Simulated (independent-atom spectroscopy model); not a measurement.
## Angle-resolved photoemission from 4 nm Fe on Si

Simulated: angle-resolved photoelectron peak ratio of a uniform film on a substrate, with effective attenuation lengths from TPP-2M inelastic mean free paths (nominal band gaps) corrected for elastic scattering by the single-scattering albedo, Dirac-Hartree-Slater cross sections, magic-angle geometry in the dipole approximation. Angles are from the surface normal. Film Fe (7.11 g/cm³) on Si (2.33 g/cm³), photon energy 1486.7 eV, peaks Fe 2p3/2 (film) and Si 2s (substrate).

Attenuation lengths: 1.10 nm for the film peak in the film, 1.75 nm for the substrate peak in the film and 2.75 nm in the substrate.

The ratio is R = R∞·[1 − exp(−d/(L_f cos θ))]/exp(−d/(L_s cos θ)), with L_f and L_s the first two lengths and R∞ = 6.737 the ratio of the bulk signals, which holds the third.

```
emission angle (°)  film/substrate ratio
                 0                  64.7
                10                  67.1
                20                  75.3
                30                  93.2
                40                   132
                45                   170
                50                   236
```
